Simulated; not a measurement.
## PtS-type CmP

Computed with an electronic-structure code (plane waves, PAW, 420 eV cutoff): PBE, scalar-relativistic, collinear spin, 8×8×6 k-mesh, Gaussian smearing of 0.05 eV; PAW files: the program's generated set soft_2.

```
Cm P
1.0
     4.09695    0.00000    0.00000
     0.00000    4.09695    0.00000
     0.00000    0.00000    7.39034
Cm P
2 2
Direct
  0.00000 0.50000 0.00000
  0.50000 0.00000 0.50000
  0.00000 0.00000 0.25000
  0.00000 0.00000 0.75000
```

This is a trial structure: such lanthanide and actinide compounds mostly take the rock-salt structure.

The geometry is fixed. Moments are started on Cm in several ways. Signs follow the order of those atoms. q is the propagation vector of an order in a doubled cell, in units of this cell's reciprocal vectors; doubled cells take an equivalent mesh or are counted from a ferromagnetic run in the same cell, unless said otherwise. Energies count from the first row, the state in which the cell was relaxed.

The starts:
- ferromagnetic
- no spin polarisation
- antiferromagnetic in the cell, signs +-
- antiparallel, q = (0, 0, 1/2), signs ++--
- antiparallel, q = (0, 1/2, 0), signs ++--

Task: Which start ends lowest?

Result: Lowest: ferromagnetic.

```json
{"start": "ferromagnetic", "largest typed moment (μB)": "7.21", "ΔE (meV/atom)": "0.0", "gap on the mesh (eV)": "metal", "P (GPa)": "0.0", "final spin moments (μB)": "Cm 6.55; P -0.15"}
{"start": "no spin polarisation", "largest typed moment (μB)": "0.00", "ΔE (meV/atom)": "2439.9", "gap on the mesh (eV)": "metal", "P (GPa)": "-5.7", "final spin moments (μB)": "none"}
{"start": "antiferromagnetic in the cell, signs +-", "largest typed moment (μB)": "7.00", "ΔE (meV/atom)": "11.6", "gap on the mesh (eV)": "metal", "P (GPa)": "0.1", "final spin moments (μB)": "Cm 6.51, -6.51"}
{"start": "antiparallel, q = (0, 0, 1/2), signs ++--", "largest typed moment (μB)": "7.00", "ΔE (meV/atom)": "14.8", "gap on the mesh (eV)": "metal", "P (GPa)": "0.1", "final spin moments (μB)": "Cm 6.53, -6.53; P -0.14, 0.14"}
{"start": "antiparallel, q = (0, 1/2, 0), signs ++--", "largest typed moment (μB)": "7.00", "ΔE (meV/atom)": "13.7", "gap on the mesh (eV)": "metal", "P (GPa)": "0.2", "final spin moments (μB)": "Cm 6.52, 6.45, -6.52, -6.45; P -0.10, 0.10"}
```

1 further start is left out (unconverged or without a whole record).

The program noted a lower state or an instability beside: antiferromagnetic in the cell, signs +-; antiparallel, q = (0, 0, 1/2), signs ++--; antiparallel, q = (0, 1/2, 0), signs ++--. The lower rows of the table may be what it saw.

The atoms aren't at rest in: antiparallel, q = (0, 0, 1/2), signs ++-- (forces up to 0.08 eV/Å); antiparallel, q = (0, 1/2, 0), signs ++-- (forces up to 0.16 eV/Å), so relaxing would lower these rows.

The cell was relaxed in the state of the first row, and its shape doesn't suit: antiparallel, q = (0, 1/2, 0), signs ++-- (uneven stress of 1.5 GPa).

The row without spin polarisation prices the pairing of the open shell's electrons, not a magnetic ordering energy.

Only orders that fit these small cells were tried, so the real crystal's order may be another.

Hund's first rule gives Cm³⁺ with 7 f electrons 7 unpaired spins, a spin moment of 7 μB; the run has 6.55 μB on Cm (atomic spheres) and 7.21 f electrons on orthogonalised orbitals. The moment is close to the ion's, so in this run the shell is localised and nearly fully polarised.

Without a U the 5f levels of Cm lie too near the Fermi level, so their share of the states there, and what hangs on it, is overstated. Spin–orbit coupling, which matters for such heavy elements, is left out. Site moments are of spin, integrated over atomic spheres.

The state of the open shells isn't shown to be the lowest.

Timing: 7 of the runs behind this (inputs of 4 to 8 atoms) took 24 s to 3.7 min of wall time each (median 85 s), on 2 threads (processor not recorded). For example: PBE fixed-volume relaxation (4 atoms), 84 s; PBE single point (5 runs, 4 to 8 atoms), 24 s to 3.7 min each. Each time covers all that its run computed. The program was a development build.
